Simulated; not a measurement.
KCdCO3F: gradients before and after relaxing the atoms

Start: a measured structure from the Crystallography Open Database (COD), atoms as given.

```cif
data_KCdCO3F
_symmetry_space_group_name_H-M 'P-6m2'
_symmetry_Int_Tables_number 187
_cell_length_a 5.1324
_cell_length_b 5.1324
_cell_length_c 4.4324
_cell_angle_alpha 90.000
_cell_angle_beta 90.000
_cell_angle_gamma 120.000
loop_
_atom_site_label
_atom_site_type_symbol
_atom_site_symmetry_multiplicity
_atom_site_Wyckoff_symbol
_atom_site_fract_x
_atom_site_fract_y
_atom_site_fract_z
K K 1 a 0.0000 0.0000 0.0000
Cd Cd 1 f 0.6667 0.3333 0.5000
C C 1 d 0.3333 0.6667 0.5000
O O 3 k 0.1925 0.3850 0.5000
F F 1 e 0.6667 0.3333 0.0000
```

One atom of each set is listed.

All values are calculated (DFT, PBE, plane waves and PAW, scalar-relativistic, 420 eV cutoff, Γ-centred 5×5×5 k-points, Fermi–Dirac smearing 0.02 eV), not measured.

The largest force at the start is 3.1 eV/Å. Relaxing the ions at fixed cell moves them by 0.041 Å at most (atom 4, O) and 0.027 Å rms. End positions:

K (0.0000, 0.0000, 0.0000)
Cd (0.6667, 0.3333, 0.5000)
C (0.3333, 0.6667, 0.5000)
O (0.1879, 0.3758, 0.5000)
F (0.6667, 0.3333, 0.0000)

```json
{"site": "K", "moved (Å)": "0.000", "first shell before": "6 O at 2.80 Å, 3 F at 2.96 Å", "first shell after": "6 O at 2.78 Å, 3 F at 2.96 Å", "V_zz before (10²¹ V/m²)": "-2.36", "η before": "0.00"}
{"site": "Cd", "moved (Å)": "0.000", "first shell before": "2 F at 2.22 Å, 6 O at 2.58 Å", "first shell after": "2 F at 2.22 Å, 6 O at 2.57 Å", "V_zz before (10²¹ V/m²)": "-3.93", "η before": "0.00"}
{"site": "C", "moved (Å)": "0.000", "first shell before": "3 O at 1.25 Å", "first shell after": "3 O at 1.29 Å", "V_zz before (10²¹ V/m²)": "2.77", "η before": "0.00"}
{"site": "O", "moved (Å)": "0.041", "first shell before": "1 C at 1.25 Å", "first shell after": "1 C at 1.29 Å", "V_zz before (10²¹ V/m²)": "9.52", "η before": "0.60"}
{"site": "F", "moved (Å)": "0.000", "first shell before": "2 Cd at 2.22 Å, angle 180°", "first shell after": "2 Cd at 2.22 Å, angle 180°", "V_zz before (10²¹ V/m²)": "10.73", "η before": "0.00"}
```

Problem. What are V_zz and η after the relaxation?

Solution. 

| site | V_zz after | η after | change of V_zz |
| --- | --- | --- | --- |
| K | -2.56 | 0.00 | -0.20 |
| Cd | -3.97 | 0.00 | -0.04 |
| C | 2.62 | 0.00 | -0.15 |
| O | 10.53 | 0.52 | +1.01 |
| F | 10.76 | 0.00 | +0.03 |

The largest change of V_zz is on O, from 9.52 to 10.53. In per cent, |V_zz| changes by +8 on K, +1 on Cd, -5 on C, +11 on O, 0 on F (all sites that start above 0.5). Forces this large mark an entry whose positions are poorly determined or wrongly transcribed.

Without spin–orbit coupling (the program notes it for Cd) the gradients can shift by some per cent, and by up to a factor of two, as the program warns. The database entry as given showed forces above 3 eV/Å or a pressure above 30 GPa, though relaxing it moves no atom far.

Of two timed runs behind this (inputs of 7 atoms), the shorter took 11 s of wall time and the longer 30 s, on one thread of Arm Neoverse V1. Launch command: `dft run input.yaml --threads 1 --pin off --max-ram 3072MiB --backend cpu --events-out ev --progress --plain --runs-dir out`. The hosts were shared, and the program was a development build.
